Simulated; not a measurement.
EuTe (rock salt, Fm-3m), DFT-r²SCAN with PAW potentials, all energies at zero smearing, with the estimated change up to a 700 eV cutoff added, with one set of potentials and settings (totals compare only within such a set). Cell of 2 atoms (1 Eu, 1 Te): -15778.985 eV.

```json
[
 {"element": "Eu", "reference phase": "P6_3/mmc, 2 atoms in the cell, spin-polarised", "E (eV/atom)": "-8780.2119"},
 {"element": "Te", "reference phase": "P3_121, 3 atoms in the cell", "E (eV/atom)": "-6994.8235"}
]
```

Formation energy per atom, worked out: (-15778.985 − 1×(-8780.2119) − 1×(-6994.8235))/2 = -1.975 eV/atom (-191 kJ per mol of atoms), at 0 K, without zero-point energy or fitted corrections.

The workflow started from an entry of the Crystallography Open Database (COD). Its standing as an ambient phase is unchecked. The r²SCAN relaxation kept the symmetry of its start; whether a distortion lowers the energy is not shown. Spin order of the final state: ferromagnetic, the only order run, not a proven ground state. The cell computed holds one magnetic atom, so no antiferromagnetic order was within reach. The 4f shell is in the valence, and the state reached may lie above the lowest one. Other orbital occupations within this spin state were not tried. No Hubbard U is applied. The references are the lowest solids computed at this level, not always the standard phases. Scalar-relativistic: spin–orbit coupling is off unless named, which matters more the heavier the elements.

Potentials: the later of the program's two PAW sets.
